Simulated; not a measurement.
Data:

RbBr:
```yaml
crystal:
  lattice:
    - [0.00000, 3.42193, 3.42193]
    - [3.42193, 0.00000, 3.42193]
    - [3.42193, 3.42193, 0.00000]
  atoms:
    - { symbol: Rb, position: [0.00000, 0.00000, 0.00000] }
    - { symbol: Br, position: [0.50000, 0.50000, 0.50000] }
```

This is the PBEsol-relaxed structure.

Question: All from PBEsol in a plane-wave PAW code, unless another level is named. Predict the electronic dielectric constant ε∞ (DFPT).

Answer: 2.59.

Question: Predict the Born charges (a third of the trace).

Answer: Rb +1.16, Br -1.16 e.

Space group Fm-3m (rock salt). The cell was relaxed with PBEsol under the symmetry of its start. Spin–orbit coupling is left out wherever it is not named.

Potentials: the later of the program's two PAW sets.
